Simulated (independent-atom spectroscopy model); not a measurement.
HfSi₂Cu: X-ray fluorescence

Material: HfSi₂Cu, density 8.242 g/cm³ (from a DFT-relaxed cell). Calculated with the Sherman equation for a thick sample under monochromatic light: primary fluorescence only, ideal detector. Only a fixed set of main lines is modelled (Kα, Kβ; from Sc Lℓ, Lη, Lα, Lβ1-4,6,15, Lγ1-3; from Gd Mα and Mβ, which are rough), and Siegbahn partners within 80 eV are merged at their weighted mean. Lines under 1 keV or 0.3 % are left out.

Conditions: 17.479 keV photons, incidence 30°, take-off 60° from the surface.

| energy (keV) | assignment | relative intensity | depth (μm) |
| --- | --- | --- | --- |
| 1.645 | Hf Mα1,2 | 2.5 | 0.63 |
| 1.699 | Hf Mβ | 0.56 | 0.44 |
| 6.960 | Hf Lℓ | 3.8 | 3.8 |
| 7.893 | Hf Lα1,2 | 100.0 | 4.5 |
| 8.041 | Cu Kα1,2 | 89.6 | 4.7 |
| 8.139 | Hf Lη | 1.7 | 4.7 |
| 8.905 | Hf Lβ4 | 12.4 | 5.3 |
| 8.905 | Cu Kβ1,3 | 13.6 | 5.3 |
| 9.023 | Hf Lβ6 | 1.0 | 4.3 |
| 9.023 | Hf Lβ1 | 59.2 | 4.3 |
| 9.163 | Hf Lβ3 | 13.2 | 4.4 |
| 9.346 | Hf Lβ2,15 | 17.1 | 4.5 |
| 10.516 | Hf Lγ1 | 9.6 | 3.8 |
| 10.866 | Hf Lγ2,3 | 4.7 | 3.5 |

The depth is the 1/e sampling depth of each line in this geometry.

No peak is listed for Si: its lines are not excited, lie outside the range or fall under the cut.
